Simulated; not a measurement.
What does the program print for the nuclei with this input?

The cell is a COD entry, ions relaxed with PBE at fixed cell.

```yaml
crystal:
  lattice:
    - [3.14, 0.0, 0.0]
    - [-1.57, 2.7193197679, 0.0]
    - [0.0, 0.0, 12.53]
  atoms:
    - { symbol: Mo, position: [0.3333333333, 0.6666666667, 0.25], spin: 2.0 }
    - { symbol: Mo, position: [0.6666666667, 0.3333333333, 0.75], spin: 2.0 }
    - { symbol: S, position: [0.3333333333, 0.6666666667, 0.6244606484] }
    - { symbol: S, position: [0.6666666667, 0.3333333333, 0.1244606484] }
    - { symbol: S, position: [0.3333333333, 0.6666666667, 0.8755393516] }
    - { symbol: S, position: [0.6666666667, 0.3333333333, 0.3755393516] }
magnetization:
  spin_polarized: true
kpoints:
  mp_grid: { grid: [16, 16, 4] }
scf:
  occupations: { method: fermi_dirac, width: 0.02 }
hamiltonian:
  xc: lda
  pseudopotentials: { kind: paw }
output:
  forces: true
  stress: true
  populations: true
  efg:
    quadrupole_moments_barn: { Mo: -0.022, S: -0.0694 }
    contact_densities: true
  write_density: true
  write_potential: true
  elf: true
  volumetric_format: npy
```

```sh
dft run input.yaml --threads 1 --pin off --max-ram 3072MiB --backend cpu --events-out ev --progress --plain --runs-dir out
```

Of the output, the block on the nuclei alone is shown; the set-up, the SCF iterations, energies, forces and stress are cut.

```
--- PAW observables at the nuclei: V_zz in 10²¹ V/m², potentials from the cell's mean, atoms counted from 1 ---
  atom   1  Mo V_zz =    -7.239025   η = 0.0000   by run symmetry: allowed   C_q = +3.8509 MHz
            electrostatic potential = -6351.389741 V   contact ρ = 592712.265395 e/Å³   contact ρ_s (e/Å³): all electrons -0.000005, valence -0.000004
  atom   2  Mo V_zz =    -7.239025   η = 0.0000   by run symmetry: allowed   C_q = +3.8509 MHz
            electrostatic potential = -6351.389741 V   contact ρ = 592712.265395 e/Å³   contact ρ_s (e/Å³): all electrons -0.000005, valence -0.000004
  atom   3  S  V_zz =    -5.189599   η = 0.0000   by run symmetry: allowed   C_q = +8.7086 MHz
            electrostatic potential = -1636.849035 V   contact ρ = 19607.985750 e/Å³   contact ρ_s (e/Å³): all electrons -0.000000, valence -0.000000
  atom   4  S  V_zz =    -5.189599   η = 0.0000   by run symmetry: allowed   C_q = +8.7086 MHz
            electrostatic potential = -1636.849035 V   contact ρ = 19607.985750 e/Å³   contact ρ_s (e/Å³): all electrons -0.000000, valence -0.000000
  atom   5  S  V_zz =    -5.189599   η = 0.0000   by run symmetry: allowed   C_q = +8.7086 MHz
            electrostatic potential = -1636.849035 V   contact ρ = 19607.985750 e/Å³   contact ρ_s (e/Å³): all electrons -0.000000, valence -0.000000
  atom   6  S  V_zz =    -5.189599   η = 0.0000   by run symmetry: allowed   C_q = +8.7086 MHz
            electrostatic potential = -1636.849035 V   contact ρ = 19607.985750 e/Å³   contact ρ_s (e/Å³): all electrons -0.000000, valence -0.000000
```

The run took 16 s of wall time (16 s of CPU time) and 0.77 GiB at its peak, on 1 thread of AMD EPYC 9R45 (Zen 5) (x86_64; 16 cores open to the job, memory cap 3.0 GiB, no GPU), a shared host with a load of 0.4 a core.

At this cell the principal stresses reach 5 GPa in size with LDA, which can matter for small gradients. The largest force is 0.4 eV/Å, so the atoms aren't at the calculated equilibrium and relaxing them would move these values. Without spin–orbit coupling (the program notes it for Mo) the gradients can shift by some per cent, and by up to a factor of two, as the program warns. The start moments die out, and the run ends without spin.
